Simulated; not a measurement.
In r²SCAN (plane waves, PAW), CoPdO2 in the trigonal phase (R-3m; Co on 3b, Pd on 3a, O on 6c) relaxes to a = 2.825 Å, c = 17.762 Å. Co has 6 nearest neighbours from 1.89 Å (octahedral); Pd has 2 nearest neighbours from 2.00 Å (linear); O has 4 nearest neighbours from 1.89 Å (tetrahedral). Its formation energy from the elements is -1.05 eV/atom, with no fitted shifts.

Electronic character: metallic (no gap). Gap from r²SCAN with spin–orbit coupling: none (metallic).

An equation-of-state fit gives a bulk modulus of 221 GPa.

Symmetry was held in the r²SCAN relaxation. The workflow began spin-polarised and lost its moments. No Hubbard U is applied. The compound may be a true metal, but semilocal functionals without U, or a wrong spin order, can also close a gap. The references are the lowest solids computed at this level, not always the standard phases (solids in place of the gases). Scalar-relativistic: spin–orbit coupling is off unless named, which matters more the heavier the elements.

Potentials: the earlier of the program's two PAW sets. The files were generated under PBE; for other functionals the program regenerates the frozen cores, and for LDA and PBEsol the local potential too.
